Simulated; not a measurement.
Unnamed-code input:

Unnamed-code input:
```yaml
crystal:
  lattice:
    - [3.9161955419, 0.0, 0.0]
    - [0.0, 3.9161955419, 0.0]
    - [0.0, 0.0, 5.5210172669]
  atoms:
    - { symbol: Si, position: [0.5, 0.0, 0.7559070959] }
    - { symbol: Si, position: [0.0, 0.0, 0.0] }
    - { symbol: Si, position: [0.0, 0.5, 0.2440929041] }
    - { symbol: Ge, position: [0.5, 0.5, 0.5] }
kpoints:
  mp_grid: { grid: [7, 7, 5] }
basis: { xc_grid: 2 }
hamiltonian:
  xc: pbe
  pseudopotentials: { paw: { folder: ./paw }, kind: paw }
scf:
  occupations: { method: gaussian, width: 0.01 }
relax:
  f_tol: 0.01
  max_steps: 60
  cell: { stress_tol: 0.008 }
output: { eigenvalues: true }
```

Output (shortened):

```
Relaxation: its limit of steps is 60 (relax.max_steps)
Pseudopotentials: kind: paw
Pseudopotential: Si, paw, valence charge 4
Pseudopotential: Ge, paw, valence charge 14
Functional definition: PBE
Crystal: 4 atoms, lattice volume = 84.674 Å³
Basis set: ecut = 420 eV, 1675 PW (Γ), exchange–correlation on 54×54×80 points (8 copies of the dense FFT grid, shifted against one another)
Bands: 17, of which v1, the nominal top of the filled ones, is band 13 counted from 1 (12 counted from 0)
Symmetry: 8 space group operations
Space group: P-4m2 (ITA 115), of the structure as read, at distance tolerance 4.4e-5 Å
k-points: 30 of 245 (time reversal used)
Initial density: superposition of atomic densities (chi_scale 0.1, normalization cell, long waves kept (reshape's long-wave potential 0.01 eV rms))
Initial wavefunctions: pseudopotential atomic-orbital guess
Eigensolver: davidson
Functional: x = pbe(κ = 0.804, μ = 0.2195149727645171), c = pbe(β = 0.06672455060314922)
SCF iter   1: F=—  HF=-6202.628480 eV  |F-HF|=—  |Δ(HF+E_count)|=         —  Δρ=4.27e-2  dr2=1.41e0  ethr=3.10e-3  ⟨swp⟩=7.8  Hψ=3276  notcnv=0
all-band conjugate gradients solve this SCF's bands
preconditioner: auto → none
SCF iter   2: F=—  HF=-6202.395011 eV  |F-HF|=—  |Δ(HF+E_count)|=   2.33e-1  Δρ=1.96e-2  dr2=2.69e-1  ethr=3.10e-3  ⟨swp⟩=3.0  Hψ=959  notcnv=0
SCF iter   3: F=—  HF=-6202.402460 eV  |F-HF|=—  |Δ(HF+E_count)|=   7.45e-3  Δρ=6.60e-3  dr2=1.43e-1  ethr=1.04e-3  ⟨swp⟩=3.5  Hψ=1022  notcnv=0
SCF iter   4: F=—  HF=-6202.359283 eV  |F-HF|=—  |Δ(HF+E_count)|=   4.32e-2  Δρ=1.39e-3  dr2=9.77e-4  ethr=5.50e-4  ⟨swp⟩=3.5  Hψ=1072  notcnv=0
SCF iter   5: F=—  HF=-6202.359477 eV  |F-HF|=—  |Δ(HF+E_count)|=   1.94e-4  Δρ=2.46e-4  dr2=3.12e-5  ethr=3.76e-6  ⟨swp⟩=2.3  Hψ=957  notcnv=0
SCF iter   6: F=—  HF=-6202.359451 eV  |F-HF|=—  |Δ(HF+E_count)|=   2.61e-5  Δρ=5.60e-5  dr2=1.68e-6  ethr=1.20e-7  ⟨swp⟩=2.0  Hψ=748  notcnv=0
SCF iter   7: F=—  HF=-6202.359452 eV  |F-HF|=—  |Δ(HF+E_count)|=   1.18e-6  Δρ=1.08e-5  dr2=1.08e-7  ethr=6.46e-9  ⟨swp⟩=2.0  Hψ=750  notcnv=0
SCF iter   8: F=-6202.359452 eV  HF=-6202.359452 eV  |F-HF|=5.82e-9  |Δ(HF+E_count)|=   7.21e-8  Δρ=2.04e-6  dr2=3.22e-9  ethr=3.85e-10  ⟨swp⟩=5.4  Hψ=2114  notcnv=0
SCF 1 converged in 8 iterations: F = -6202.359452 eV  dr2 = 3.22e-9
relax step   1: F+E_penalty+E_count = -6202.35945225 eV  Δ(F+E_penalty+E_count) = +0.000e0 eV  max|allowed force component| = 4.707e-4 eV/Å  Δτ_max = 0.0000 Å  P = -0.007 GPa  Ω = 84.674 Å³  (8 SCF iters, dr2 threshold 1.00e-7 eV, accepted)
density extrapolation: transplant  |δρ|_rms = 3.932e-2 e/Å³  SAD shift = 1.918e-3 e/Å³
Crystal: 4 atoms, lattice volume = 84.669 Å³
Initial density: handed on by an earlier stage of this run
Initial wavefunctions: those handed on with the density
iter 1 solved again at ethr=2.69e-8 eV; its pass at ethr=3.10e-3 eV (dr2=7.00e-6 eV) is discarded
SCF iter   1: F=—  HF=-6202.359529 eV  |F-HF|=—  |Δ(HF+E_count)|=         —  Δρ=1.09e-4  dr2=5.67e-6  ethr=2.69e-8  ⟨swp⟩=2.3  Hψ=3477  notcnv=0
preconditioner: auto → none
SCF iter   2: F=—  HF=-6202.359489 eV  |F-HF|=—  |Δ(HF+E_count)|=   4.02e-5  Δρ=5.59e-5  dr2=1.46e-6  ethr=2.18e-8  ⟨swp⟩=1.0  Hψ=510  notcnv=0
SCF iter   3: F=—  HF=-6202.359490 eV  |F-HF|=—  |Δ(HF+E_count)|=   7.15e-7  Δρ=6.96e-6  dr2=1.62e-7  ethr=5.63e-9  ⟨swp⟩=2.1  Hψ=642  notcnv=0
SCF iter   4: F=-6202.359490 eV  HF=-6202.359490 eV  |F-HF|=1.07e-9  |Δ(HF+E_count)|=   5.05e-8  Δρ=1.43e-6  dr2=2.29e-9  ethr=8.90e-11  ⟨swp⟩=3.3  Hψ=2049  notcnv=0
SCF 2 converged in 4 iterations: F = -6202.359490 eV  dr2 = 2.29e-9
relax step   2: F+E_penalty+E_count = -6202.35948967 eV  Δ(F+E_penalty+E_count) = -3.742e-5 eV  max|allowed force component| = 3.195e-5 eV/Å  Δτ_max = 0.0001 Å  P = -0.001 GPa  Ω = 84.669 Å³  energy of the carried Pulay correction = +1.233e-7 eV  (4 SCF iters, dr2 threshold 2.31e-8 eV, accepted)
density extrapolation: transplant  |δρ|_rms = 3.932e-2 e/Å³  SAD shift = 5.988e-4 e/Å³
Crystal: 4 atoms, lattice volume = 84.668 Å³
iter 1 solved again at ethr=2.63e-9 eV; its pass at ethr=3.10e-3 eV (dr2=6.84e-7 eV) is discarded
SCF iter   1: F=—  HF=-6202.359541 eV  |F-HF|=—  |Δ(HF+E_count)|=         —  Δρ=3.39e-5  dr2=5.48e-7  ethr=2.63e-9  ⟨swp⟩=2.3  Hψ=3420  notcnv=0
preconditioner: auto → none
SCF iter   2: F=—  HF=-6202.359499 eV  |F-HF|=—  |Δ(HF+E_count)|=   4.21e-5  Δρ=1.72e-5  dr2=1.38e-7  ethr=2.11e-9  ⟨swp⟩=2.3  Hψ=710  notcnv=0
SCF iter   3: F=-6202.359499 eV  HF=-6202.359499 eV  |F-HF|=4.38e-9  |Δ(HF+E_count)|=   5.83e-8  Δρ=1.59e-6  dr2=3.42e-9  ethr=2.22e-11  ⟨swp⟩=3.2  Hψ=2156  notcnv=0
SCF 3 converged in 3 iterations: F = -6202.359499 eV  dr2 = 3.42e-9
relax step   3: F+E_penalty+E_count = -6202.35949937 eV  Δ(F+E_penalty+E_count) = -9.692e-6 eV  max|allowed force component| = 1.220e-5 eV/Å  Δτ_max = 0.0000 Å  P = -0.001 GPa  Ω = 84.668 Å³  energy of the carried Pulay correction = +2.224e-7 eV  (3 SCF iters, dr2 threshold 5.77e-9 eV, accepted)
Crystal: 4 atoms, lattice volume = 84.668 Å³
Initial wavefunctions: pseudopotential atomic-orbital guess (no wavefunctions were taken with the density)
iter 1 solved again at ethr=1.81e-7 eV; its pass at ethr=3.10e-3 eV (dr2=4.71e-5 eV) is discarded
SCF iter   1: F=—  HF=-6202.359536 eV  |F-HF|=—  |Δ(HF+E_count)|=         —  Δρ=1.12e-5  dr2=6.81e-9  ethr=1.81e-7  ⟨swp⟩=3.2  Hψ=4676  notcnv=0
preconditioner: auto → none
SCF iter   2: F=—  HF=-6202.359498 eV  |F-HF|=—  |Δ(HF+E_count)|=   3.78e-5  Δρ=5.46e-6  dr2=7.97e-10  ethr=2.62e-11  ⟨swp⟩=3.9  Hψ=1335  notcnv=0
SCF iter   3: F=—  HF=-6202.359499 eV  |F-HF|=—  |Δ(HF+E_count)|=   4.03e-7  Δρ=2.84e-6  dr2=1.88e-10  ethr=3.07e-12  ⟨swp⟩=2.0  Hψ=897  notcnv=0
SCF iter   4: F=—  HF=-6202.359499 eV  |F-HF|=—  |Δ(HF+E_count)|=   1.49e-7  Δρ=2.63e-7  dr2=1.60e-11  ethr=1.00e-12  ⟨swp⟩=2.0  Hψ=872  notcnv=0
SCF iter   5: F=-6202.359499 eV  HF=-6202.359499 eV  |F-HF|=3.64e-12  |Δ(HF+E_count)|=   1.07e-9  Δρ=4.07e-8  dr2=8.43e-13  ethr=1.00e-12  ⟨swp⟩=4.5  Hψ=2210  notcnv=0
SCF 4 converged in 5 iterations: F = -6202.359499 eV  dr2 = 8.43e-13
relax step   4: F+E_penalty+E_count = -6202.35949887 eV  Δ(F+E_penalty+E_count) = +4.927e-7 eV  max|allowed force component| = 4.037e-6 eV/Å  Δτ_max = 0.0000 Å  P = -0.001 GPa  Ω = 84.668 Å³  stress off target by 9.74e-4 GPa  SCF on the basis re-selected at this cell (its energy is not comparable with the rows above)  (5 SCF iters)
basis re-selected at this cell: Δ(F+E_penalty+E_count) = +4.927e-7 eV, ΔP =  0.000 GPa vs the last step
the relaxation is at rest under the 8 symmetry operations that the run kept from its start: a minimum is not shown …
SCF converged after 5 iterations
Stability not checked (too_few_readings)
Free energy (F): -6202.359499 eV
Harris-Foulkes:  -6202.359499 eV  (|F-HF|=3.64e-12)
Internal energy: -6202.359499 eV  (E = F + TS)
E sigma→0 (E₀):  -6202.359499 eV
Fermi energy:    6.858478 eV
--- Per-component energies (eV) ---
  E_band       = -152.721020
  E_kinetic    = 213.221589
  E_local      = -2757.720040  (includes V_loc(G=0)·N_el)
  E_nonlocal   = 285.968084
  E_hartree    = 1305.079996
  E_xc         = -240.128984
  E_vxc        = -207.210621  (∫ρ·V_xc dr)
  E_paw        = -3548.409442  (= ΣΔE_a)
  E_vpaw       = -297.140156  (= ΣTr[D̂ρ^β])
  E_aug_tail   = 0.000137  (compensation charges beyond the density's cutoff)
  E_ewald      = -1460.370839
  E_smearing   =  0.000000  (= −TS)
  E_closure    = 0.000000  (closes the sum)
  Σ components = -6202.359499   (vs F -6202.359499, Δ=0.00e0)
  [band-id]    e_kinetic+e_local+e_nonlocal+2·e_hartree+e_vxc+e_vpaw+e_augmentation_tail = -152.721016   (vs E_band -152.721020, Δ=4.01e-6)
--- Forces (eV/Å), atoms counted from 1 ---
  atom   1  Si     0.00000000     0.00000000    -0.00000404
  atom   2  Si     0.00000000     0.00000000     0.00000000
  atom   3  Si     0.00000000     0.00000000     0.00000404
  atom   4  Ge     0.00000000     0.00000000     0.00000000
  max |Σ_I F_I| component: 1.11e-16 eV/Å
--- Stress (GPa, compression-positive) ---
       -0.000974       0.000000       0.000000
        0.000000      -0.000974       0.000000
        0.000000       0.000000      -0.000719
  P = ⅓ Tr σ = -0.0009 GPa (-0.009 kbar)
  The stress holds the Pulay correction. Without it, at fixed plane waves, as pw.x and ABINIT print it: P = -0.0113 GPa
  The stress includes an estimate of the error left by incomplete SCF convergence (largest component 0.0000 GPa).
--- Band table (eV; the first three rows and the last of 30) ---
  k-point 0: bands = ["-17.6084", "-17.5994", "-17.5994", "-17.5809", "-17.5768", "-5.4306", "-1.6193", "-1.2079", "3.7238", "3.7238", "6.5567", "6.5984", "6.5984", "7.2725", "7.4357", "8.8307", "9.1256"]
  k-point 1: bands = ["-17.6084", "-17.5994", "-17.5994", "-17.5808", "-17.5768", "-5.2646", "-2.8064", "0.1843", "3.8803", "3.8803", "5.4568", "6.0242", "6.0242", "7.1725", "7.9290", "8.8337", "9.8662"]
  k-point 2: bands = ["-17.6084", "-17.5994", "-17.5994", "-17.5808", "-17.5768", "-4.7812", "-3.9030", "1.8791", "3.7253", "4.3307", "4.3307", "5.1293", "5.1293", "7.3931", "8.0274", "9.0991", "10.2766"]
  k-point 29: bands = ["-17.6028", "-17.6028", "-17.5937", "-17.5812", "-17.5763", "-2.2662", "-1.7431", "-0.8005", "-0.4236", "2.4497", "2.6948", "3.3779", "3.5961", "9.0370", "9.9507", "10.2985", "11.1374"]
  band table: 17 of 17 bands, residual norms ≤ 1.0e-3 eV
--- Relaxed structure (3 steps of the walk, 3 accepted, 1 SCFs on fresh bases) ---
  F+E_penalty+E_count = -6202.35949887 eV   max|allowed force component| = 4.037e-6 eV/Å   (the final SCF, on the basis selected at the relaxed cell)
to start a new deck from the relaxed geometry:
  cell:  # Å, volume = 84.6681 Å³
    - [3.9138734810070024, 0.0, -3.153432874010393e-19]
    - [0.0, 3.9138734810070024, 0.0]
    - [-4.445681315232455e-19, 0.0, 5.52721366015951]
  atoms:
    - { symbol: Si, position: [0.5, 0.0, 0.755893697400055] }
    - { symbol: Si, position: [0.0, 0.0, 0.0] }
    - { symbol: Si, position: [0.0, 0.5, 0.2441063025999452] }
    - { symbol: Ge, position: [0.5, 0.5, 0.5] }
```

Cost: around 15 core-seconds (rough) on shared cores.

The start of the workflow was typed in or built on a structure type; neither database checked (COD, Materials Project) lists it. Its standing as an ambient phase is unchecked. Symmetry was held in the PBE relaxation; whether a distortion lowers the energy is not shown. Spin–orbit coupling is left out wherever it is not named.

Potentials: the earlier of the program's two PAW sets.

The unnamed code is a plane-wave DFT program.
